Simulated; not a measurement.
## Pa: input and output

Input file of the program:

```yaml
crystal:
  lattice:
    - [1.661509, 2.877816, 0.0]
    - [-1.661509, 2.877816, 0.0]
    - [0.0, 0.0, 10.76107]
  atoms:
    - { symbol: Pa, position: [0.0, 0.0, 0.0] }
    - { symbol: Pa, position: [0.0, 0.0, 0.5] }
    - { symbol: Pa, position: [0.33333, 0.33334, 0.75] }
    - { symbol: Pa, position: [0.66666, 0.66667, 0.25] }
  symmetry: { tolerance: 0.0003 }
kpoints:
  mp_grid: { grid: [12, 12, 3], shift: [0, 0, 0] }
  band_path:
    path:
      - [0.0, 0.0, 0.0]
      - [0.5, 0.0, 0.0]
      - [0.66666667, 0.33333333, 0.0]
      - [0.0, 0.0, 0.0]
      - [0.0, 0.0, 0.5]
      - [0.5, 0.0, 0.5]
      - [0.66666667, 0.33333333, 0.5]
      - [0.0, 0.0, 0.5]
    npoints: 7
magnetization:
  spin_polarized: false
scf:
  occupations: { method: fermi_dirac }
  lower_state_search: "off"
  max_iter: 200
hamiltonian:
  pseudopotentials: { kind: paw }
  xc: r2scan
basis:
  ecutwfc: 500
  fft_grid_basis: typed
output:
  forces: true
  stress: true
  eigenvalues: true
  bader: true
  populations: true
  elf: true
  write_potential: true
  volumetric_format: npy
  dos:
    e_range: [-12, 8]
    de: 0.05
    projected: { site_lists: { Pa: [Pa] } }
checkpoint:
  read: saved_state
```

The saved state is an earlier solution for the same cell, perhaps on another mesh. 

Excerpt of what it printed:

```
Warning: the atoms were moved onto the symmetric positions of the space group found under crystal.symmetry.tolerance 3.0e-4 (fractional; no operation is sought that the atoms, as they stand in a round, miss by more than twice it, and no atom is moved by as much as it), and the run uses the moved positions.
band count auto-derived: 61, from the close of a first SCF at 32 (N_el = 52.0; filled up to band 26; 32 by the electrons, moments and atoms)
Pseudopotentials: kind: paw
Pseudopotential: Pa, paw, valence charge 13, recommended cutoff 500 eV (meta_gga), Pa.paw
Functional definition: r2SCAN
  exchange = r2scan_x(k0 = k0, k1 = k1, a1 = a1)
  correlation = r2scan_c
Crystal: 4 atoms, lattice volume = 102.908 Å³
Basis set: ecut = 500 eV, 2559 PW (Γ), exchange–correlation on 100×100×320 points (64 copies of the dense FFT grid, shifted against one another)
Bands: 32, of which v1, the nominal top of the filled ones, is band 26 counted from 1 (25 counted from 0)
Symmetry: 24 space group operations
Space group: P63/mmc (ITA 194), of the structure as read, at distance tolerance 1.4e-3 Å
k-points: 38 of 432
Initial density: read from a saved state, or passed on in memory by an earlier SCF of this step, an earlier step, the calling program or the single point that the run made first
Functional: x = r2scan, c = r2scan; τ floored in thin density (d = 2e-4 eV/Å³)
SCF iter   1: F=-54630.0116 eV  Δρ=2.58e-3  dr2=6.67e-3  dr2_τ=8.59e-3
SCF iter   2: F=-54630.0143 eV  Δρ=1.59e-3  dr2=2.17e-3  dr2_τ=1.32e-4
SCF iter   3: F=-54630.0131 eV  Δρ=1.07e-3  dr2=2.67e-3  dr2_τ=7.53e-5
SCF iter   4: F=-54630.0151 eV  Δρ=3.00e-4  dr2=8.29e-5  dr2_τ=1.85e-6
SCF iter   5: F=-54630.0151 eV  Δρ=7.73e-5  dr2=7.01e-6  dr2_τ=5.03e-7
SCF iter   6: F=-54630.0151 eV  Δρ=2.43e-5  dr2=8.12e-7  dr2_τ=2.49e-8
SCF iter   7: F=-54630.0151 eV  Δρ=5.65e-6  dr2=4.24e-8  dr2_τ=1.15e-9
SCF iter   1: F=-54630.0152 eV  Δρ=8.60e-6  dr2=9.16e-8  dr2_τ=1.79e-9
SCF iter   2: F=-54630.0152 eV  Δρ=3.95e-6  dr2=2.20e-8  dr2_τ=2.12e-9
Free energy (F): -54630.0152 eV
Harris-Foulkes:  -54630.0152 eV  (|F-HF|=1.03e-8)
Internal energy: -54629.7668 eV  (E = F + TS)
E sigma→0 (E₀):  -54629.8910 eV
Entropy (-TS):   -0.2484 eV (-62.104 meV/atom)
Fermi energy:    19.8554 eV
--- Stress (GPa, compression-positive) ---
       -4.8940       0.0000       0.0000
        0.0000      -4.8940       0.0000
        0.0000       0.0000       3.5760
  P = ⅓ Tr σ = -2.0706 GPa (-20.706 kbar)
--- Bader charges: 4 sites ---
  site symbol  charge [e]  shift [e]
     0     Pa     -0.0482     0.0000
     1     Pa     -0.0482     0.0000
     2     Pa      0.0482     0.0000
     3     Pa      0.0482     0.0000
```

Origin: a known structure type with other elements, at an estimated volume, so it need not be a known compound. Caveats: many states at the Fermi level without spin polarisation, so a magnetic state may lie lower.

Time and hardware: the run behind this (4 atoms in its input) took 57 s on one thread (processor not recorded). The program was a development build.
